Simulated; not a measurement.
CaTiO3 (cubic perovskite, space group No. 221) at seven volumes, DFT-PBE with PAW potentials, scaled uniformly. One row is withheld.

| V (Å³/atom) | P (GPa) |
|---|---|
| 10.649 | 20.33 |
| 11.000 | 12.45 |
| 11.351 | 5.73 |
| 11.702 | 0.01 |
| 12.053 | -4.88 |
| 12.404 | ? |
| 12.755 | -12.60 |

Fit the shown pressures and predict the withheld one.

P = (3/2)B₀(x^(7/2) − x^(5/2))[1 + (3/4)(B′ − 4)(x − 1)] with x = (V₀/V)^(2/3). Least squares on the six rows gives V₀ = 11.703 Å³/atom, B₀ = 176 GPa, B′ = 4.29. At V = 12.404, x = 0.9620 and P = -9.04 GPa. The run itself gave -9.05 GPa.

Space group Pm-3m (cubic perovskite). A made-up cell: these elements were put on the sites of a structure type; the Crystallography Open Database files this formula in space group No. 221, but the cells were not matched. Whether it is the stable phase at ambient conditions was not checked. Symmetry was held in the PBE relaxation. At this level the phase is dynamically unstable (imaginary phonons). The run is not spin-polarised.

Potentials: the later of the program's two PAW sets.
